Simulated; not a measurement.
ZnO:
Space group Fm-3m (No. 225); a = b = c = 4.265 Å, α = β = γ = 90.00°

```csv
atom,site,symmetry,x,y,z
O,4a,m-3m,0.0000,0.0000,0.0000
Zn,4b,m-3m,0.5000,0.5000,0.5000
```
(The calculation used a cell of 2 atoms; values per cell refer to that cell.)

Relaxed with PBEsol.

**Question.** Give the optical modes at the zone centre with their infrared and Raman activity from DFPT, PBEsol in a plane-wave PAW code.

**Answer.** Transverse frequencies, without the LO–TO term; a row sums one degenerate level.

| ω (cm⁻¹) | degeneracy | IR ((D/Å)²/amu) | Raman (Å⁴/amu) | activity | symmetry |
|---|---|---|---|---|---|
| 232 | 3 | 31.34 | 0 | IR | T1u |

**Question.** How high does the top mode go among those that the LO–TO term moves?

**Answer.** 514 cm⁻¹ for q along x.

This is a known high-pressure phase of the composition, computed here at zero pressure and temperature. Symmetry was held in the PBEsol relaxation; phonons on a q-mesh show no instability. The volume moved by 16 % from the start of the relaxation.

Potentials: the later of the program's two PAW sets.
